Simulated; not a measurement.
Ta2C (P4/nmm), relaxed and computed with several functionals (plane waves, PAW).

```json
[
 {"functional": "r²SCAN", "a (Å)": "3.502", "c (Å)": "6.510", "V (Å³/atom)": "13.30", "ΔH_f (eV/atom)": "0.33"},
 {"functional": "PBEsol", "a (Å)": "3.485", "c (Å)": "6.467", "V (Å³/atom)": "13.09", "ΔH_f (eV/atom)": "0.31"},
 {"functional": "PBE", "a (Å)": "3.524", "c (Å)": "6.520", "V (Å³/atom)": "13.50", "ΔH_f (eV/atom)": "0.38"}
]
```

Constructed cells (a structure type filled with these elements, in neither database checked): Ta2C, P4/nmm (Ta on 2a, Ta on 2c, C on 2c). All cells were relaxed under the symmetry of their starts (and spin orders); stability against distortions was not tested throughout. Named crystals with no word on spin ran without spin polarisation. Scalar-relativistic: spin–orbit coupling is off unless named, which matters more the heavier the elements.

Potentials: the earlier of the program's two PAW sets. The files were generated under PBE; for other functionals the program regenerates the frozen cores, and for LDA and PBEsol the local potential too.

The program is a plane-wave DFT code.

Formation energies count from the lowest solids of the elements computed at the same level, not from gases.
